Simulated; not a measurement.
Li2Se:
```xyz
3
Lattice="0.0000 3.0031 3.0031 3.0031 0.0000 3.0031 3.0031 3.0031 0.0000" Properties=species:S:1:pos:R:3 pbc="T T T"
Li     4.5046     4.5046     4.5046
Li     1.5015     1.5015     1.5015
Se     0.0000     0.0000     0.0000
```

Relaxed with PBE. Special points in fractions of this cell's reciprocal vectors: Γ (0.000, 0.000, 0.000); X (0.500, 0.000, 0.500); U (0.625, 0.250, 0.625); K (0.375, 0.375, 0.750); L (0.500, 0.500, 0.500); W (0.500, 0.250, 0.750).

**Question.** List the band energies nearest the valence-band maximum at these points for plane-wave PAW PBE.

**Answer.** In eV from the valence-band maximum; about four levels below and three above (degenerate sets whole), none deeper than 8.9 eV; points with the same levels are listed once.

```tsv
k	below	above
Γ	0.00 0.00 0.00	3.38 5.63 5.63 5.63
X	-2.27 -1.43 -1.43	2.98 6.17 10.31 10.31
U	-2.08 -2.06 -1.17	4.11 7.24 8.44
L	-2.90 -0.52 -0.52	5.10 5.97 5.97
W	-1.90 -1.90 -1.75	5.15 6.38 8.03 8.03
```

Space group Fm-3m (anti-fluorite). The PBE relaxation kept the symmetry of its start. Spin–orbit coupling is left out wherever it is not named.

Potentials: the later of the program's two PAW sets.
